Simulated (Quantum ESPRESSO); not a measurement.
Field gradients of CsH from PBE PAW (JTH datasets; density from pw.x of a modified build of Quantum ESPRESSO, gradients reconstructed from it by a script). The input of pw.x:

```
&CONTROL
  calculation = 'scf'
  prefix = 'x'
  pseudo_dir = './pseudo'
  outdir = './out'
  tprnfor = .true.
/
&SYSTEM
  ibrav = 0
  nat = 2
  ntyp = 2
  ecutwfc = 60
  ecutrho = 240
  occupations = 'fixed'
  nbnd = 9
/
&ELECTRONS
  conv_thr = 1e-11
/
ATOMIC_SPECIES
Cs 132.905 Cs.GGA_PBE-JTH.UPF
H 1.008 H.GGA_PBE-JTH.UPF
CELL_PARAMETERS angstrom
   -0.000000000000     3.207211275000     3.159342450000
    3.207211275000    -0.000000000000     3.159342450000
    3.207211275000     3.207211275000     0.000000000000
ATOMIC_POSITIONS crystal
Cs     0.000000000000     0.000000000000     0.000000000000
H      0.500000000000     0.500000000000     0.500000000000
K_POINTS automatic
6 6 6 0 0 0
```
The cell was made here from a computed Materials Project entry: strained by -1 % along the cube axis and by +0.5 % across it, atoms relaxed (PBE without dispersion, pw.x of Quantum ESPRESSO, symmetry kept). The parent is CsH in Fm-3m; whether this form has been observed was not checked. Stability against distortions was not tested.

Vzz is the sum of three terms, each taken along its main axis: the smooth valence density, the ions (nucleus and frozen core) with the augmentation charges of all other spheres, and the all-electron minus smooth density in the atom's own sphere. The split hangs on the datasets.  Cores are frozen. Cs had no test against all-electron runs. Spin–orbit coupling is left out, a limit on Cs.

| site | smooth valence density | ions and other spheres | own sphere | Vzz (a.u.) |
|---|---|---|---|---|
| Cs (atom 1) | -0.001 | 0.001 | … | … |

Task: Complete the blanks.

Result: 
- Cs (atom 1), own sphere: -0.109
- Cs (atom 1), Vzz (a.u.): -0.109
